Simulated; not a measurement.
**Is this Ga₂AsP stable against decomposition?**

Computed with DFT PBE, scalar-relativistic, plane waves, PAW. All cells share a 420 eV cutoff and Γ-centred k meshes spaced at most about 0.3 Å⁻¹ (about 0.25 or finer for metals, 2π included). No spin polarisation.

Formation energies are uncorrected and refer to the elements' standard structures at the same level. The references include black phosphorus.

Temperature and zero-point effects are left out. The reference forms of As and P are held partly by dispersion forces, which this level lacks.

The competitors are the elements and 4 reference phases of this chemical system (from databases or known types: AsP, Ga2AsP, GaAs, GaP), relaxed at the same level; other known phases may be missing.

The candidate was reached from: random cell.

```cif
data_structure
_symmetry_space_group_name_H-M 'P6/mmm'
_symmetry_Int_Tables_number 191
_cell_length_a 4.9517
_cell_length_b 4.9517
_cell_length_c 4.8188
_cell_angle_alpha 90.000
_cell_angle_beta 90.000
_cell_angle_gamma 120.000
_cell_volume 102.32
loop_
_atom_site_label
_atom_site_type_symbol
_atom_site_symmetry_multiplicity
_atom_site_Wyckoff_symbol
_atom_site_fract_x
_atom_site_fract_y
_atom_site_fract_z
_atom_site_occupancy
Ga1 Ga 2 c 0.33333 0.66667 0.00000 1
P1 P 1 b 0.00000 0.00000 0.50000 1
As1 As 1 a 0.00000 0.00000 0.00000 1
```

Problem. Is it stable, and against what?

Solution. Not stable. Its formation energy is 0.569 eV/atom. The lowest competing mixture at this composition is this:

```
phase      space group             source  share of atoms  ΔE_f (eV/atom)
 GaAs  F-43m (No. 216)                COD          0.5000          -0.352
  GaP  F-43m (No. 216)  Materials Project          0.5000          -0.432
```

The mixture lies at -0.392 eV/atom, and the candidate lies 0.96 eV/atom above it. The candidate matches no cell in the subsets of the Crystallography Open Database and the Materials Project at hand. The margin is far too high for a likely synthesis.
